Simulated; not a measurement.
The relaxed structure here is a generated cell of Ir: the first start was made by placing the elements on the sites of a structure type, and the end was not matched to a known phase here, so it may be hypothetical. Known forms of Ir include space group No. 225.

One stationary structure of Ir. Space group Pa-3 (No. 205). The numbers are results of r2SCAN (plane waves to 500 eV, PAW, scalar-relativistic), not measurements.

```cif
data_Ir8
_chemical_formula_sum 'Ir8'
_space_group_name_H-M_alt 'P 1'
_space_group_IT_number 1
_cell_length_a 4.91087
_cell_length_b 4.91087
_cell_length_c 4.91087
_cell_angle_alpha 90.000
_cell_angle_beta 90.000
_cell_angle_gamma 90.000
loop_
_space_group_symop_operation_xyz
  'x, y, z'
loop_
_atom_site_label
_atom_site_type_symbol
_atom_site_fract_x
_atom_site_fract_y
_atom_site_fract_z
_atom_site_occupancy
Ir1 Ir 0.15324 0.15324 0.15324 1
Ir2 Ir 0.65324 0.34676 0.84676 1
Ir3 Ir 0.84676 0.65324 0.34676 1
Ir4 Ir 0.34676 0.84676 0.65324 1
Ir5 Ir 0.84676 0.84676 0.84676 1
Ir6 Ir 0.34676 0.65324 0.15324 1
Ir7 Ir 0.15324 0.34676 0.65324 1
Ir8 Ir 0.65324 0.15324 0.34676 1
```

```json
{
  "volume_per_atom": "14.80 Å³",
  "density": "21.56 g/cm³",
  "band_gap": "no gap (metallic)",
  "Density of states at the Fermi level": "about 1.0 states/eV/atom (0.05 eV Fermi–Dirac broadening, 10×10×10 k-mesh)",
  "shortest_distances": "Ir–Ir 2.61 Å",
  "k-mesh": "10×10×10"
}
```

Band energies at high-symmetry points (eV from the Fermi level; labels of this space group; no spin-orbit coupling), from −5 eV up to 1.6 eV:

| point | energies |
|---|---|
| Γ | -4.66 -4.66 -4.37 -4.13 -4.13 -4.13 -3.81 -3.77 -3.77 -3.75 -3.75 -3.75 -2.44 -2.44 -2.44 -1.79 -1.79 -1.79 -1.34 -1.34 -1.34 -0.62 -0.62 0.06 0.06 0.06 0.44 0.44 |
| X | -4.96 -4.96 -4.29 -4.29 -3.89 -3.89 -3.68 -3.68 -3.28 -3.28 -2.69 -2.69 -1.83 -1.83 -1.71 -1.71 -1.49 -1.49 -1.37 -1.37 -0.09 -0.09 0.26 0.26 0.60 0.60 0.87 0.87 |
| M | -4.78 -4.78 -4.78 -4.78 -4.16 -4.16 -4.16 -4.16 -3.39 -3.39 -3.39 -3.39 -2.56 -2.56 -2.56 -2.56 -1.23 -1.23 -1.23 -1.23 -0.31 -0.31 -0.31 -0.31 0.48 0.48 0.48 0.48 0.99 0.99 0.99 0.99 |
| R | -4.86 -4.86 -4.86 -4.86 -4.38 -4.38 -4.38 -4.38 -4.34 -4.34 -4.34 -4.34 -1.38 -1.38 -1.38 -1.38 -0.53 -0.53 -0.53 -0.53 0.16 0.16 0.16 0.16 0.17 0.17 0.17 0.17 0.88 0.88 0.88 0.88 |
| X1 | -4.96 -4.96 -4.29 -4.29 -3.89 -3.89 -3.68 -3.68 -3.28 -3.28 -2.69 -2.69 -1.83 -1.83 -1.71 -1.71 -1.49 -1.49 -1.37 -1.37 -0.09 -0.09 0.26 0.26 0.60 0.60 0.87 0.87 |

No spin polarisation in the result.

The run could not lower the symmetry of its start; a shaken copy of this end point relaxes with r2SCAN to P2₁/c (No. 14), 0.21 eV/atom lower.
